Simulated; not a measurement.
Nb:
Space group P6/mmm (No. 191); a = b = 4.8329 Å, c = 2.6463 Å, α = β = 90.00°, γ = 120.00°

```
atom  site  symmetry       x       y       z
----  ----  --------  ------  ------  ------
Nb      1a     6/mmm  0.0000  0.0000  0.0000
Nb      2d      -6m2  0.3333  0.6667  0.5000
```

Relaxed with PBEsol.

Problem. Which orbitals make up the states near the Fermi level in PBEsol (plane waves, PAW)?

Solution. Within 0.5 eV of the Fermi level: Nb 4d 89 %, Nb 5s 7 %. Projections are on Löwdin-orthogonalised atomic valence shells; empty p or d shells of many metals are not among them.

Problem. Tabulate the density of states.

Solution. States/eV per cell of 3 atoms, in 0.25 eV bins, energy from the Fermi level.

| E (eV) | total | Nb 4d | Nb 5s | Nb 4p |
|---|---|---|---|---|
| -6.25 | 0.00 | 0.00 | 0.00 | 0.00 |
| -6.00 | 0.06 | 0.00 | 0.05 | 0.00 |
| -5.75 | 0.12 | 0.00 | 0.10 | 0.00 |
| -5.50 | 0.17 | 0.00 | 0.14 | 0.00 |
| -5.25 | 0.22 | 0.00 | 0.18 | 0.01 |
| -5.00 | 0.27 | 0.01 | 0.22 | 0.01 |
| -4.75 | 0.33 | 0.02 | 0.26 | 0.01 |
| -4.50 | 0.41 | 0.04 | 0.31 | 0.02 |
| -4.25 | 0.58 | 0.13 | 0.38 | 0.02 |
| -4.00 | 1.18 | 0.62 | 0.47 | 0.03 |
| -3.75 | 2.34 | 1.60 | 0.62 | 0.04 |
| -3.50 | 3.77 | 2.78 | 0.83 | 0.06 |
| -3.25 | 3.82 | 3.04 | 0.62 | 0.06 |
| -3.00 | 3.38 | 2.82 | 0.44 | 0.06 |
| -2.75 | 3.71 | 3.18 | 0.40 | 0.07 |
| -2.50 | 4.30 | 3.89 | 0.29 | 0.08 |
| -2.25 | 4.07 | 3.71 | 0.25 | 0.08 |
| -2.00 | 3.82 | 3.55 | 0.17 | 0.06 |
| -1.75 | 3.84 | 3.62 | 0.12 | 0.06 |
| -1.50 | 2.96 | 2.75 | 0.11 | 0.05 |
| -1.25 | 2.47 | 2.28 | 0.10 | 0.05 |
| -1.00 | 3.14 | 2.89 | 0.14 | 0.06 |
| -0.75 | 4.97 | 4.44 | 0.35 | 0.09 |
| -0.50 | 5.15 | 4.65 | 0.30 | 0.09 |
| -0.25 | 3.57 | 3.25 | 0.20 | 0.04 |
| 0.00 | 2.69 | 2.38 | 0.17 | 0.04 |
| 0.25 | 2.47 | 2.12 | 0.21 | 0.03 |
| 0.50 | 1.99 | 1.70 | 0.17 | 0.03 |
| 0.75 | 2.75 | 2.44 | 0.16 | 0.03 |
| 1.00 | 4.82 | 4.38 | 0.22 | 0.05 |
| 1.25 | 2.80 | 2.49 | 0.14 | 0.03 |
| 1.50 | 2.47 | 2.24 | 0.10 | 0.02 |
| 1.75 | 3.27 | 2.98 | 0.15 | 0.02 |
| 2.00 | 2.64 | 2.45 | 0.10 | 0.01 |
| 2.25 | 3.39 | 3.13 | 0.15 | 0.02 |
| 2.50 | 2.68 | 2.49 | 0.12 | 0.01 |
| 2.75 | 2.57 | 2.35 | 0.13 | 0.01 |
| 3.00 | 3.30 | 3.03 | 0.15 | 0.01 |
| 3.25 | 3.47 | 3.24 | 0.12 | 0.01 |
| 3.50 | 2.57 | 2.39 | 0.09 | 0.01 |
| 3.75 | 3.80 | 3.44 | 0.22 | 0.01 |
| 4.00 | 3.97 | 3.55 | 0.29 | 0.01 |

The start of the workflow was typed in or built on a structure type; neither database checked (COD, Materials Project) lists it. It is not the phase usual at ambient conditions (space group No. 229). Symmetry was held in the PBEsol relaxation. At this level the phase is dynamically unstable (imaginary phonons). The run is not spin-polarised. Axis ratios of metals converge slowly with the k-mesh, so a and c are less sure than the volume. Spin–orbit coupling is left out wherever it is not named.

Potentials: the earlier of the program's two PAW sets. The files were generated under PBE; for other functionals the program regenerates the frozen cores, and for LDA and PBEsol the local potential too.
